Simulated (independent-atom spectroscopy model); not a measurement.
**X-ray reflectivity of Sn / NbN / Al₂O₃**

Simulated: specular X-ray reflectivity by Parratt recursion with Névot-Croce roughness and Henke factors; no beam divergence or background; θ is the grazing angle of incidence, not 2θ. Photon energy 8047.8 eV; layers from the top.

```
layer  density (g/cm³)  thickness (nm)  roughness of its top (nm)
   Sn             7.26            11.8                       0.42
  NbN             8.34            21.6                       0.46
Al₂O₃             3.95       substrate                       0.15
```

(θ (°), log₁₀ R): (0.080, -0.02), (0.110, -0.03), (0.140, -0.04), (0.170, -0.05), (0.200, -0.06), (0.230, -0.08), (0.260, -0.10), (0.290, -0.13), (0.320, -0.17), (0.350, -0.25), (0.380, -0.52), (0.410, -1.64), (0.440, -1.03), (0.470, -1.43), (0.500, -1.10), (0.530, -1.44), (0.560, -2.07), (0.590, -1.71), (0.620, -1.93), (0.650, -3.08), (0.680, -2.23), (0.710, -2.05), (0.740, -2.46), (0.770, -2.74), (0.800, -2.24), (0.830, -2.21), (0.860, -2.66), (0.890, -3.29), (0.920, -2.73), (0.950, -2.69), (0.980, -3.29), (1.010, -3.76), (1.040, -2.92), (1.070, -2.85), (1.100, -3.29), (1.130, -3.67), (1.160, -3.06), (1.190, -2.95), (1.220, -3.27), (1.250, -4.30), (1.280, -3.64), (1.310, -3.34), (1.340, -3.62), (1.370, -5.13), (1.400, -3.80), (1.430, -3.42), (1.460, -3.56), (1.490, -4.30), (1.520, -4.13), (1.550, -3.61), (1.580, -3.61), (1.610, -4.13), (1.640, -5.43), (1.670, -4.08), (1.700, -3.92), (1.730, -4.34), (1.760, -5.95), (1.790, -4.19), (1.820, -3.93), (1.850, -4.14)

The reflectivity stays below one half from 0.38° on. Away from its ends the grid shows 13 minima deeper than 0.02 in log₁₀ R, and log₁₀ R is -4.1 at 1.85°.
